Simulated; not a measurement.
NdHg:
```xyz
2
Lattice="3.8711 0.0000 0.0000 0.0000 3.8711 0.0000 0.0000 0.0000 3.8711" Properties=species:S:1:pos:R:3 pbc="T T T"
Hg     0.0000     0.0000     0.0000
Nd     1.9355     1.9355     1.9355
```
Starting moments (μB, in the order of the atoms Hg Nd): 0.0 3.8.

Relaxed with r²SCAN.

Q: Which orbitals make up the states near the Fermi level at the r²SCAN level (PAW)?

A: Within 0.5 eV of the Fermi level: Nd 5d 42 %, Nd 4f 41 %, outside the projected shells 11 %. Projections are on Löwdin-orthogonalised atomic valence shells; empty p or d shells of many metals are not among them.

Q: Tabulate the density of states.

A: States/eV per cell of 2 atoms, in 0.25 eV bins, energy from the Fermi level.

```tsv
E (eV)	total	Nd 4f	Hg 5d	Nd 5d
-7.85	9.59	0.02	9.17	0.27
-7.60	25.08	0.04	24.42	0.41
-7.35	4.85	0.00	4.72	0.04
-7.10	0.66	0.00	0.54	0.00
-6.85	0.19	0.00	0.01	0.00
-6.60	0.24	0.00	0.01	0.01
-6.35	0.31	0.00	0.01	0.02
-6.10	0.38	0.00	0.01	0.03
-5.85	0.48	0.00	0.02	0.06
-5.60	0.62	0.00	0.02	0.10
-5.35	0.86	0.01	0.04	0.17
-5.10	1.60	0.02	0.09	0.41
-4.85	1.84	0.02	0.11	0.62
-4.60	0.66	0.01	0.03	0.26
-4.35	0.31	0.01	0.01	0.13
-4.10	0.17	0.01	0.00	0.07
-3.85	0.09	0.00	0.00	0.04
-3.60	0.05	0.00	0.00	0.02
-3.35	0.03	0.00	0.00	0.01
-3.10	0.01	0.00	0.00	0.00
-2.85	0.04	0.00	0.00	0.02
-2.60	0.09	0.00	0.00	0.04
-2.35	0.18	0.00	0.00	0.08
-2.10	0.27	0.01	0.00	0.12
-1.85	0.47	0.01	0.01	0.26
-1.60	0.79	0.04	0.01	0.48
-1.35	1.36	0.13	0.02	0.80
-1.10	2.07	0.51	0.03	0.99
-0.85	10.49	9.04	0.04	0.91
-0.60	3.69	2.19	0.04	0.94
-0.35	1.52	0.37	0.02	0.75
-0.10	3.64	2.58	0.03	0.68
0.15	2.28	1.00	0.02	0.89
0.40	2.65	0.23	0.05	1.92
0.65	0.98	0.07	0.01	0.66
0.90	1.64	0.07	0.03	1.32
1.15	1.77	0.21	0.02	1.31
1.40	1.97	0.46	0.02	1.20
1.65	3.17	1.38	0.02	1.36
1.90	6.52	3.90	0.04	2.02
2.15	8.35	5.92	0.03	1.79
2.40	2.12	0.53	0.01	1.16
2.65	2.04	0.62	0.02	0.92
2.90	4.01	2.78	0.02	0.85
3.15	9.53	8.03	0.03	1.09
3.40	3.29	1.45	0.04	1.55
3.65	4.23	2.98	0.02	1.04
```

Space group Pm-3m (CsCl type). The workflow started from an entry of the Crystallography Open Database (COD). Whether it is the stable phase at ambient conditions was not checked. Symmetry was held in the r²SCAN relaxation; its stability against distortions is not shown here. Magnetic state: ferromagnetic, the only order run, not a proven ground state. The cell computed holds one magnetic atom, so no antiferromagnetic order was within reach. The 4f shell is in the valence, and the state reached may lie above the lowest one. Other orbital occupations within this spin state were not tried. No Hubbard U is applied. Scalar-relativistic: spin–orbit coupling is off unless named, which matters more the heavier the elements.

Potentials: the later of the program's two PAW sets.
